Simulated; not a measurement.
GaN (rock salt), relaxed with HSE06 (plane waves, PAW): a = b = c = 4.210 Å, α = β = γ = 90.00°.

- gap (eV): 1.94
- B₀ by P(V) fit (GPa): 250

Task: The same phase is relaxed and computed with LDA in the same code. What are the cell and these values now?

Result: a = b = c = 4.181 Å, α = β = γ = 90.00°.

* **gap (eV)**: 0.59
* **B₀ by P(V) fit (GPa)**: 249

Not the usual ambient phase: GaN, rock salt. All cells were relaxed under the symmetry of their starts (and spin orders); stability against distortions was not tested throughout. Scalar-relativistic: spin–orbit coupling is off unless named, which matters more the heavier the elements.

Potentials: the earlier of the program's two PAW sets. The files were generated under PBE; for other functionals the program regenerates the frozen cores, and for LDA and PBEsol the local potential too.

The program is a plane-wave DFT code.
